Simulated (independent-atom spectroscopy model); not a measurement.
Calculated for a thin film: kinematic factor at the mean atomic weight, Rutherford cross section in the laboratory frame with L'Ecuyer screening, area = atoms × cross section. Energy loss, isotope splitting and nuclear resonances are left out, resolution is ideal, and atoms about as light as the ion give no peak. Conditions: 2 MeV ⁴He ions, scattering angle 165°.

Problem. Which composition gives this spectrum?

```tsv
energy (keV)	relative intensity
1725	100.0
1789	54.7
```

In this model the signal per atom, relative to the largest, is 0.609 for the peak at 1725, 1.00 for the peak at 1789.

A. Pr₇Pd₃
B. PrPd₃
C. Pr₃Pd₄
D. PrPd₅

Solution. B. Assignments: 1725 Pd, 1789 Pr. Intensity over signal per atom gives Pd 100.0/0.609 ≈ 160, Pr 54.7/1.00 ≈ 55, in the ratio 3 : 1.
